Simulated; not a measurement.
# Stress against strain in Sn

```xyz
1
Lattice="-1.5908 1.5908 2.9156 1.5908 -1.5908 2.9156 1.5908 1.5908 -2.9156" Properties=species:S:1:pos:R:3 pbc="T T T"
Sn    0.0000    0.0000    0.0000
```

The geometry is COD entry 1540069, unchecked; take it as a test cell.

No spin–orbit coupling, which matters for the heavy atoms here.

Method: DFT, PBEsol, all-electron LAPW, scalar-relativistic.

The runs use a Γ-centred 15×15×18 k mesh, Fermi–Dirac smearing of 0.08 eV, basis error target 0.25 meV/atom, no spin polarisation; this mesh doesn't keep the crystal's whole symmetry, which leaves small spurious terms.

The strain is applied along the Cartesian axes of the cell as listed (the other components stay zero). Fractional coordinates are held (clamped ions).

σ is the change of stress from the unstrained cell, whose pressure is -4.10 GPa (positive in compression); in σ tension is positive, so slopes are stress–strain coefficients at that pressure. In a metal the k mesh adds noise.

Only quantities that a quadratic follows smoothly over the whole series are listed; rougher ones are left out.

| εxx = εyy | σzz (GPa) | σxx (GPa) |
| --- | --- | --- |
| -0.0200 | -1.09 | -1.98 |
| 0.0000 | 0.00 | 0.00 |
| 0.0100 | 0.50 | 0.79 |
| 0.0200 | 0.94 | 1.48 |

(1) Fit the series and read off the stiffness at zero strain.

(2) One run, at εxx = εyy = -0.0100, is withheld. Predict its row.

Answers

(1) Least-squares fits y = p0 + p1 x + p2 x² to the rows give σzz (GPa): p1 = 50.8, p2 = -200; σxx (GPa): p1 = 86.4, p2 = -610. So C13 + C23 = 51 GPa and C11 + C12 = 86 GPa, for these axes.

(2) The fits give -0.52, -0.93; the run gave -0.53, -0.92.

Timing: 5 timed runs behind this needed 64 s to 1.7 min of wall time each (median 71 s), on one thread of Arm Neoverse V1 or Intel Xeon Platinum 8488C (Sapphire Rapids). Launch command: `dft run input.yaml --threads 1 --pin off --max-ram 3072MiB --backend cpu --events-out ev --progress --plain --runs-dir out`. The hosts were shared, so the times are rough. The program was a development build.
